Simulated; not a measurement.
## AlCoI5, settings compared

The command:

```bash
dft run input.yaml --threads 1 --pin off --max-ram 2560MiB --backend cpu --events-out ev --progress --plain --runs-dir out
```

The input file (plane waves):

```yaml
crystal:
  lattice:
    - [0.0, 0.0, 5.159019]
    - [5.386776, -4.497863, 2.579509]
    - [5.386776, 4.497863, -2.579509]
  atoms:
    - { symbol: Co, position: [0.0, 0.0, 0.0] }
    - { symbol: Al, position: [0.0, 0.5, 0.5] }
    - { symbol: I, position: [0.0, 0.742, 0.742] }
    - { symbol: I, position: [0.0, 0.258, 0.258] }
    - { symbol: I, position: [0.5, 0.5, 0.5] }
    - { symbol: I, position: [0.709, 0.791, 0.209] }
    - { symbol: I, position: [0.291, 0.209, 0.791] }
  symmetry: { tolerance: 0.0003 }
kpoints:
  mp_grid: { grid: [4, 4, 4], shift: [0, 0, 0] }
magnetization:
  spin_polarized: false
scf:
  occupations: { method: fermi_dirac, width: 0.0607 }
hamiltonian:
  pseudopotentials: { kind: paw }
  xc: pbe
basis:
  ecutwfc: 420
output:
  forces: true
  stress: true
  eigenvalues: true
  write_density: true
  write_potential: true
  elf: true
  volumetric_format: npy
```

Origin of the cell: a known structure type with other elements, at an estimated volume, so it need not be a known compound.

Output of this run (shortened):

```
Pseudopotentials: kind: paw
Pseudopotential: Co, paw, valence charge 17, recommended cutoff 420 eV (normal), Co.paw
Pseudopotential: Al, paw, valence charge 3, recommended cutoff 420 eV (normal), Al.paw
Pseudopotential: I, paw, valence charge 17, recommended cutoff 420 eV (normal), I.paw
Functional definition: PBE
  exchange = pbe_x(kappa = kappa, mu = beta*pi^2/3)
  correlation = pbe_c(beta = beta)
Crystal: 7 atoms, lattice volume = 249.996 Å³
Basis set: ecut = 420 eV, 4925 PW (Γ), exchange–correlation on 72×100×100 points (8 copies of the dense FFT grid, shifted against one another)
Bands: 63, of which v1, the nominal top of the filled ones, is band 53 counted from 1 (52 counted from 0)
Symmetry: 8 space group operations
Space group: Immm (ITA 71), of the structure as read, at distance tolerance 1.9e-3 Å
[… 7 lines left out …]
Initial density: superposition of atomic densities (neutral atoms: chi_scale 0, normalization atom), corrected by the library's trained network
Functional: x = pbe(κ = 0.804, μ = 0.219515), c = pbe(β = 0.066725)
SCF iter   1: F=—  HF=-43226.816273 eV  Δρ=4.48e-3  dr2=3.54e-2  defer=19
SCF iter   2: F=—  HF=-43226.837057 eV  Δρ=1.41e-2  dr2=1.44e-1  defer=58
SCF iter   3: F=—  HF=-43226.817499 eV  Δρ=5.43e-3  dr2=1.65e-2  defer=58
SCF iter   4: F=—  HF=-43226.814082 eV  Δρ=1.37e-3  dr2=1.89e-3  defer=58
SCF iter   5: F=—  HF=-43226.813954 eV  Δρ=1.11e-3  dr2=1.12e-3  defer=58
[… 3 lines left out …]
SCF iter   9: F=—  HF=-43226.813790 eV  Δρ=4.10e-5  dr2=3.81e-6  defer=58
SCF iter  10: F=—  HF=-43226.813789 eV  Δρ=1.96e-5  dr2=8.24e-7  defer=58
SCF iter  11: F=—  HF=-43226.813790 eV  Δρ=1.67e-5  dr2=6.24e-7  defer=58
SCF iter  12: F=—  HF=-43226.813790 eV  Δρ=7.51e-6  dr2=1.38e-7  defer=58
SCF iter  13: F=-43226.813789 eV  HF=-43226.813790 eV  Δρ=5.95e-6  dr2=7.12e-8
SCF 1 converged in 13 iterations: F = -43226.813789 eV  dr2 = 7.12e-8
SCF converged after 13 iterations
Free energy (F): -43226.813789 eV
Harris-Foulkes:  -43226.813790 eV  (|F-HF|=6.27e-8)
Internal energy: -43226.651394 eV  (E = F + TS)
E sigma→0 (E₀):  -43226.732592 eV
Entropy (-TS):   -0.162395 eV (-23.199 meV/atom)
Fermi energy:    5.508398 eV
--- Per-component energies (eV) ---
  E_band       = -2390.471964
  E_kinetic    = 1416.350142
  E_local      = -15142.142460  (includes V_loc(G=0)·N_el)
  E_nonlocal   = 27.674156
  E_hartree    = 7383.139741
  E_xc         = -833.438185
  E_vxc        = -869.532113  (∫ρ·V_xc dr)
  E_paw        = -26072.197633  (= ΣΔE_a)
  E_vpaw       = -2589.122648  (= ΣTr[D̂ρ^β])
  E_aug_tail   = 0.000062  (compensation charges beyond the density's cutoff)
  E_ewald      = -10006.037217
  E_smearing   = -0.162395  (= −TS)
  Σ components = -43226.813789   (vs F -43226.813789, Δ=0.00e0)
--- Forces (eV/Å), atoms counted from 1 ---
  atom   1  Co    -0.000000     0.000000    -0.000000
  atom   2  Al     0.000000     0.000000    -0.000000
  atom   3  I      2.127810    -0.000000     0.000000
  atom   4  I     -2.127810     0.000000    -0.000000
  atom   5  I      0.000000     0.000000    -0.000000
  atom   6  I      0.000000    -1.685546    -0.000000
  atom   7  I     -0.000000     1.685546     0.000000
  max |Σ_I F_I| component: 2.22e-16 eV/Å
--- Stress (GPa, compression-positive) ---
        2.212494       0.000000       0.000000
        0.000000       2.451311       0.000000
        0.000000       0.000000       2.323596
  P = ⅓ Tr σ = 2.3291 GPa (23.291 kbar)
```

The same input was run again with these changes:

1. `hamiltonian.pseudopotentials` { kind: paw } → { kind: paw, source: jth }; `basis.ecutwfc` 420 → "250 eV"
2. `hamiltonian.hubbard` default → { sites: [{ species: Co, l: d, u_eff: 6.0 }], double_counting: fll }
3. `hamiltonian.hubbard` default → { sites: [{ species: Co, l: d, u_eff: 2.0 }], double_counting: fll }
4. `basis.ecutwfc` 420 → "520 ev"; `scf.max_iter` default → 75

```tsv
run	end	SCF iterations	P (GPa)	max force component (eV/Å)	moment (μB)	ΔE(σ→0) (meV/atom)
base	converged	13	2.33	2.128	–	0
1	converged	17	2.57	2.059	–	–
2	converged	25	3.25	1.435	–	–
3	converged	28	2.36	2.080	–	–
4	input refused	0	–	–	–	–
```

Energies are compared only where functional, datasets, charge and starting cell are the same.

Not properties of the system: run 1 (too coarse or loose: `basis.ecutwfc` = "250 eV").

Caveats of the base run: no spin polarisation, so a magnetic state may lie lower; no spin-orbit coupling, though heavy elements are present; the k mesh is coarse if the cell is a metal.

Run 1: the cutoff lies below the datasets' advice.

The base run took 18 s on 1 thread of Intel(R) Xeon(R) CPU @ 2.60GHz (Ice Lake), on a shared host, peak memory 0.64 GiB, from the program's own first density.
